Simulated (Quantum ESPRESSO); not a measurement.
```
CELL_PARAMETERS angstrom
      7.96480     0.00000     0.00000
     -3.98240     6.89772     0.00000
      0.00000     0.00000     4.51190
ATOMIC_POSITIONS crystal
  Br 0.38380 0.29797 0.25000
  Br 0.08584 0.38380 0.75000
  Br 0.70203 0.08584 0.25000
  Br 0.61620 0.70203 0.75000
  Br 0.91417 0.61620 0.25000
  Br 0.29797 0.91417 0.75000
  La 0.33333 0.66667 0.25000
  La 0.66667 0.33333 0.75000
```
The cell was made here from an entry of the Crystallography Open Database (unchecked): atoms relaxed with PBE in the measured cell (PBE without dispersion, pw.x of a modified build of Quantum ESPRESSO, symmetry kept).  Stability against distortions was not tested. The run has no spin polarisation.

A lattice sum over point charges, one formal value an element (La +3, Br -1), with no Sternheimer factor, costs far less than a self-consistent run. Taken along the main axis of each site's self-consistent tensor, it gives:

```tsv
site	V along that axis, point charges (a.u.)
Br (atoms 1, 2, 3, 4, 5, 6)	-0.022
La (atoms 7, 8)	0.007
```

Task: How do the values of PBE PAW (JTH datasets; density from pw.x of Quantum ESPRESSO, gradients reconstructed from it by a script) compare?

Result: 
| site | Vzz, PAW (a.u.) | PAW over point charges |
|---|---|---|
| Br | -0.879 | 40 |
| La | -0.373 | -52 |
Along that axis the sign differs on La.  Cores are frozen. Against all-electron runs on small test molecules, this scheme's |Vzz| missed by −5 % on Br. La had no test against all-electron runs. Spin–orbit coupling is left out, a limit on La.
